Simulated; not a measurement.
# Tl$_{2}$CdInSb$_{4}$ in the program, settings compared

The command:

```bash
dft run input.yaml --threads 1 --pin off --max-ram 2560MiB --backend cpu --events-out ev --progress --plain --runs-dir out
```

Input:

```yaml
crystal:
  lattice:
    - [-4.104711, 4.104711, 3.516215]
    - [4.104711, -4.104711, 3.516215]
    - [4.104711, 4.104711, -3.516215]
  atoms:
    - { symbol: Tl, position: [0.5, 0.0, 0.5] }
    - { symbol: Tl, position: [0.0, 0.5, 0.5] }
    - { symbol: Cd, position: [0.5, 0.5, 0.0] }
    - { symbol: In, position: [0.0, 0.0, 0.0] }
    - { symbol: Sb, position: [0.42166, 0.42166, 0.36418] }
    - { symbol: Sb, position: [0.57834, 0.94252, 0.0] }
    - { symbol: Sb, position: [0.05748, 0.05748, 0.63582] }
    - { symbol: Sb, position: [0.94252, 0.57834, 0.0] }
  symmetry: { tolerance: 0.0003 }
kpoints:
  mp_grid: { grid: [4, 4, 4], shift: [0, 0, 0] }
magnetization:
  spin_polarized: false
scf:
  occupations: { method: fermi_dirac }
hamiltonian:
  pseudopotentials: { kind: paw }
  xc: r2scan
basis:
  ecutwfc: 500
output:
  forces: true
  stress: true
  eigenvalues: true
```

Origin of the cell: a known structure type with other elements, at an estimated volume, so it need not be a known compound.

The smearing width isn't typed, so it takes its default of 0.1 eV.

Output of this run (shortened):

```
SCF iter   1: F=—  HF=-62791.596529 eV  Δρ=6.68e-3  dr2=8.74e-2  dr2_τ=2.78e-2  defer=12
SCF iter   2: F=—  HF=-62791.620315 eV  Δρ=3.44e-3  dr2=3.18e-2  dr2_τ=9.71e-4  defer=26
SCF iter   3: F=—  HF=-62791.617865 eV  Δρ=8.07e-4  dr2=4.37e-3  dr2_τ=6.64e-5  defer=26
SCF iter   4: F=—  HF=-62791.617884 eV  Δρ=2.73e-4  dr2=3.73e-4  dr2_τ=3.89e-6  defer=26
SCF iter   5: F=—  HF=-62791.617883 eV  Δρ=6.51e-5  dr2=1.67e-5  dr2_τ=6.64e-7  defer=26
SCF iter   6: F=—  HF=-62791.617834 eV  Δρ=2.92e-5  dr2=3.58e-6  dr2_τ=7.43e-8  defer=26
SCF iter   7: F=—  HF=-62791.617834 eV  Δρ=1.25e-5  dr2=5.21e-7  dr2_τ=1.64e-8  defer=26
SCF iter   8: F=-62791.617834 eV  HF=-62791.617834 eV  Δρ=4.45e-6  dr2=4.34e-8  dr2_τ=1.30e-9
SCF 1 converged in 8 iterations: F = -62791.617834 eV  dr2 = 4.34e-8
SCF converged after 8 iterations
Free energy (F): -62791.617834 eV
Harris-Foulkes:  -62791.617834 eV  (|F-HF|=9.54e-9)
Internal energy: -62791.374727 eV  (E = F + TS)
E sigma→0 (E₀):  -62791.496281 eV
Entropy (-TS):   -0.243107 eV (-30.388 meV/atom)
Fermi energy:    9.205750 eV
--- Per-component energies (eV) ---
  E_band       = -1287.693152
  E_kinetic    = 2243.575193
  E_local      = -13458.814936  (includes V_loc(G=0)·N_el)
  E_nonlocal   = 2487.068969
  E_hartree    = 5947.869148
  E_xc         = -1315.887749
  E_vxc        = -1077.301319  (∫ρ·V_xc dr)
  E_paw        = -47078.388092  (= ΣΔE_a)
  E_vpaw       = -3454.898030  (= ΣTr[D̂ρ^β])
  E_aug_tail   = 0.000046  (compensation charges beyond the density's cutoff)
  E_vtau       = 76.950335  (kinetic-family band-sum trace: ∫τ·v_τ [+ j·A + Jᵃ·Aᵃ] dr)
  E_ewald      = -11621.301753
  E_core_change = 4.504445  (= ΣΔE_core)
  E_smearing   = -0.243107  (= −TS)
  Σ components = -62791.617834   (vs F -62791.617834, Δ=0.00e0)
--- Forces (eV/Å), atoms counted from 1 ---
  atom   1  Tl     0.000000     0.000000     0.000000
[… 2 lines left out …]
  atom   4  In     0.000000     0.000000    -0.000000
  atom   5  Sb     0.854522     0.854522     0.341856
  atom   6  Sb     0.854522    -0.854522    -0.341856
  atom   7  Sb    -0.854522    -0.854522     0.341856
  atom   8  Sb    -0.854522     0.854522    -0.341856
  max |Σ_I F_I| component: 4.44e-16 eV/Å
--- Stress (GPa, compression-positive) ---
        1.935453       0.000000       0.000000
        0.000000       1.935453      -0.000000
        0.000000      -0.000000       5.507263
  P = ⅓ Tr σ = 3.1261 GPa (31.261 kbar)
```

The same input was run again with these changes:

1. `kpoints.mp_grid.shift` [0, 0, 0] → [0.5, 0.5, 0.5]; `basis.ecutwfc` 500 → "350 eV"
2. `scf.occupations.method` fermi_dirac → tetrahedron_uncorrected
3. `kpoints.mp_grid.shift` [0, 0, 0] → [0.5, 0.5, 0.5]
4. `basis.ecutwfc` 500 → "20 eV"; `scf.max_iter` default → 60

| run | end | SCF iterations | P (GPa) | max force component (eV/Å) | moment (μB) | ΔE(σ→0) (meV/atom) |
| --- | --- | --- | --- | --- | --- | --- |
| base | converged | 8 | 3.13 | 0.855 | – | 0 |
| 1 | converged | 8 | 3.20 | 0.854 | – | 10.26 |
| 2 | converged | 8 | 3.10 | 0.852 | – | 7.60 |
| 3 | converged | 8 | 3.19 | 0.852 | – | 4.10 |
| 4 | input refused | 0 | – | – | – | – |

Energies are compared only where functional, datasets, charge and starting cell are the same.

Not properties of the system: run 1 (too coarse or loose: `basis.ecutwfc` = "350 eV").

Caveats of the base run: no moments, though an odd count or open d shells may carry them; no spin-orbit coupling, though heavy elements are present.

Run 1: the cutoff lies below the datasets' advice.

The base run ran for 21 s on 1 thread of Intel(R) Xeon(R) 6975P-C (Granite Rapids) (shared host), peak memory 1.1 GiB, from the program's own first density.
